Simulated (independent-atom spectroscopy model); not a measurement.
## Angle-resolved photoemission from 3.2 nm IrO₂ on Si

Calculated: angle-resolved photoelectron peak ratio of a uniform film on a substrate, with effective attenuation lengths from TPP-2M inelastic mean free paths (nominal band gaps) corrected for elastic scattering by the single-scattering albedo, Dirac-Hartree-Slater cross sections, magic-angle geometry in the dipole approximation. Angles are from the surface normal. Film IrO₂ (10.99 g/cm³) on Si (2.33 g/cm³), photon energy 9251.7 eV, peaks Ir 3p3/2 (film) and Si 1s (substrate).

Attenuation lengths: 5.93 nm for the film peak in the film, 6.49 nm for the substrate peak in the film and 12.1 nm in the substrate.

The ratio is R = R∞·[1 − exp(−d/(L_f cos θ))]/exp(−d/(L_s cos θ)), with L_f and L_s the first two lengths and R∞ = 1.598 the ratio of the bulk signals, which holds the third.

| emission angle (°) | film/substrate ratio |
| --- | --- |
| 0 | 1.09 |
| 10 | 1.11 |
| 20 | 1.18 |
| 30 | 1.31 |
| 40 | 1.54 |
| 45 | 1.71 |
| 50 | 1.95 |
| 55 | 2.30 |
